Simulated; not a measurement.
ZnS in space group P3m1 (No. 156; Pearson symbol hP16), plane-wave PAW PBE, all energies at zero smearing, with the estimated change up to a 700 eV cutoff added, with one set of potentials and settings (totals compare only within such a set). Cell of 16 atoms (8 Zn, 8 S): -33781.878 eV.

| element | reference phase | E (eV/atom) |
|---|---|---|
| Zn | C2/m, 3 atoms in the cell | -3319.0295 |
| S | Fddd, 32 atoms in the cell | -902.0599 |

Formation energy per atom, worked out: (-33781.878 − 8×(-3319.0295) − 8×(-902.0599))/16 = -0.823 eV/atom (-79 kJ per mol of atoms), at 0 K, without zero-point energy or fitted corrections.

The first step of the workflow began from a Materials Project structure, measured or hypothetical; the Crystallography Open Database files this formula in space group No. 156, but the cells were not matched. It is not the phase usual at ambient conditions (space group No. 186, 216). The PBE relaxation kept the symmetry of its start; its stability against distortions is not shown here. The references are the lowest solids computed at this level, not always the standard phases.

Potentials: the later of the program's two PAW sets.
